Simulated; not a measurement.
A starting guess for Cu3N:

```xyz
4
Lattice="0.0000 2.4124 2.4124 2.4124 0.0000 2.4124 2.4124 2.4124 0.0000" Properties=species:S:1:pos:R:3 pbc="T T T"
N      0.0000     0.0000     0.0000
Cu     2.4124     2.4124     2.4124
Cu     1.2062     1.2062     1.2062
Cu     3.6186     3.6186     3.6186
```

Task: What pressure does DFT-PBE with PAW potentials find here?

Result: 176.9 GPa.

Task: Cell and atoms are relaxed under the start's symmetry. What changes?

Result: The volume grows by 54.6 % and the energy changes by -1403 meV/atom; space group Fm-3m. Structure at the end of this first relaxation, on a coarse k-mesh:
```xyz
4
Lattice="0.0000 2.7896 2.7896 2.7896 0.0000 2.7896 2.7896 2.7896 0.0000" Properties=species:S:1:pos:R:3 pbc="T T T"
N      0.0000     0.0000     0.0000
Cu     2.7896     2.7896     2.7896
Cu     1.3948     1.3948     1.3948
Cu     4.1844     4.1844     4.1844
```

The cell is a constructed one: a structure type filled with these elements; neither database checked (COD, Materials Project) lists it. COD files the formula under space group No. 221, so this cell is another polymorph or a model. Its standing as an ambient phase is unchecked. Symmetry was held in the PBE relaxation; its stability against distortions is not shown here. The run is not spin-polarised.

Potentials: the later of the program's two PAW sets.
